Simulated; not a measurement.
N:
```yaml
crystal:
  lattice:
    - [4.05940, 0.00000, 0.00000]
    - [0.00000, 4.05940, 0.00000]
    - [0.00000, 0.00000, 5.24034]
  atoms:
    - { symbol: N, position: [0.90480, 0.90480, 0.00000] }
    - { symbol: N, position: [0.09520, 0.09520, 0.00000] }
    - { symbol: N, position: [0.59520, 0.40480, 0.50000] }
    - { symbol: N, position: [0.40480, 0.59520, 0.50000] }
```

Relaxed with plane-wave PAW r²SCAN+D4. Indices refer to the conventional cell of P4_2/mnm, a = 4.059 Å, b = 4.059 Å, c = 5.240 Å, α = 90.00°, β = 90.00°, γ = 90.00°.

Task: Simulate the powder diffraction pattern (neutron, λ = 1.5401 Å; lines above 1 %) up to 2θ = 90°.

Result: Simulated powder pattern, neutron, λ = 1.5401 Å (kinematic, ideal powder, no thermal factors, coherent scattering alone; the 30 strongest lines at most, above 1 %, up to 2θ = 90°):

```json
[
 {"2θ (°)": "27.77", "d (Å)": "3.209", "I/Imax (%)": "100", "hkl": "(101)"},
 {"2θ (°)": "31.12", "d (Å)": "2.870", "I/Imax (%)": "28", "hkl": "(110)"},
 {"2θ (°)": "34.18", "d (Å)": "2.620", "I/Imax (%)": "25", "hkl": "(002)"},
 {"2θ (°)": "35.62", "d (Å)": "2.517", "I/Imax (%)": "9.2", "hkl": "(111)"},
 {"2θ (°)": "44.59", "d (Å)": "2.030", "I/Imax (%)": "4.1", "hkl": "(200)"},
 {"2θ (°)": "46.90", "d (Å)": "1.935", "I/Imax (%)": "26", "hkl": "(112)"},
 {"2θ (°)": "50.20", "d (Å)": "1.815", "I/Imax (%)": "14", "hkl": "(210)"},
 {"2θ (°)": "53.35", "d (Å)": "1.715", "I/Imax (%)": "8.3", "hkl": "(211)"},
 {"2θ (°)": "57.36", "d (Å)": "1.605", "I/Imax (%)": "33", "hkl": "(103)+(202)"},
 {"2θ (°)": "62.13", "d (Å)": "1.492", "I/Imax (%)": "23", "hkl": "(212)+(113)"},
 {"2θ (°)": "67.60", "d (Å)": "1.384", "I/Imax (%)": "24", "hkl": "(221)"},
 {"2θ (°)": "72.00", "d (Å)": "1.310", "I/Imax (%)": "8.8", "hkl": "(004)+(301)"},
 {"2θ (°)": "75.43", "d (Å)": "1.259", "I/Imax (%)": "5.5", "hkl": "(213)+(222)"},
 {"2θ (°)": "76.28", "d (Å)": "1.247", "I/Imax (%)": "16", "hkl": "(311)"},
 {"2θ (°)": "80.50", "d (Å)": "1.192", "I/Imax (%)": "12", "hkl": "(114)"},
 {"2θ (°)": "83.82", "d (Å)": "1.153", "I/Imax (%)": "1.7", "hkl": "(312)"},
 {"2θ (°)": "86.31", "d (Å)": "1.126", "I/Imax (%)": "20", "hkl": "(320)"},
 {"2θ (°)": "87.96", "d (Å)": "1.109", "I/Imax (%)": "18", "hkl": "(223)"},
 {"2θ (°)": "88.79", "d (Å)": "1.101", "I/Imax (%)": "3.4", "hkl": "(204)+(321)"}
]
```

The workflow started from a Materials Project entry (that database holds measured and hypothetical structures alike); the Crystallography Open Database copy checked does not list it. It is not the usual solid phase (space group No. 205). The r²SCAN+D4 relaxation kept the symmetry of its start; its stability against distortions is not shown here. The substance is a gas or liquid at ambient conditions.

Potentials: the later of the program's two PAW sets.
